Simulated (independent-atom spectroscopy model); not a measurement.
**X-ray reflectivity of Si₃N₄ / TiSi₂ / HfO₂ / Hf / GaN**

Calculated: specular X-ray reflectivity by Parratt recursion with Névot-Croce roughness and Henke factors; no beam divergence or background; θ is the grazing angle of incidence, not 2θ. Photon energy 10000 eV; layers from the top.

| layer | density (g/cm³) | thickness (nm) | roughness of its top (nm) |
| --- | --- | --- | --- |
| Si₃N₄ | 2.74 | 1.84 | 0.54 |
| TiSi₂ | 3.48 | 16.6 | 0.17 |
| HfO₂ | 9.57 | 2.1 | 0.7 |
| Hf | 13.15 | 12.2 | 0.23 |
| GaN | 6.15 | substrate | 0.34 |

```
θ (°)  log₁₀ R
 0.07    -0.01
 0.09    -0.01
 0.11    -0.01
 0.13    -0.02
 0.15    -0.02
 0.17    -0.03
 0.19    -0.04
 0.21    -0.07
 0.23    -0.13
 0.25    -0.36
 0.27    -0.49
 0.29    -0.29
 0.31    -0.28
 0.33    -0.38
 0.35    -0.62
 0.37    -0.92
 0.39    -1.06
 0.41    -1.21
 0.43    -1.50
 0.45    -1.72
 0.47    -1.72
 0.49    -1.80
 0.51    -2.06
 0.53    -2.25
 0.55    -2.14
 0.57    -2.10
 0.59    -2.27
 0.61    -2.74
 0.63    -3.43
 0.65    -3.11
 0.67    -2.94
 0.69    -3.13
 0.71    -3.42
 0.73    -3.13
 0.75    -2.87
 0.77    -2.85
 0.79    -3.08
 0.81    -3.68
 0.83    -4.28
 0.85    -3.62
 0.87    -3.45
 0.89    -3.61
 0.91    -4.07
 0.93    -4.12
 0.95    -3.75
 0.97    -3.67
 0.99    -3.90
 1.01    -4.54
 1.03    -4.40
 1.05    -3.88
 1.07    -3.72
 1.09    -3.79
 1.11    -3.98
 1.13    -4.04
 1.15    -3.91
 1.17    -3.85
 1.19    -3.99
 1.21    -4.42
 1.23    -5.73
 1.25    -5.08
```

The reflectivity stays below one half from 0.33° on. Away from its ends the grid shows 9 minima deeper than 0.02 in log₁₀ R, and log₁₀ R is -5.1 at 1.25°.
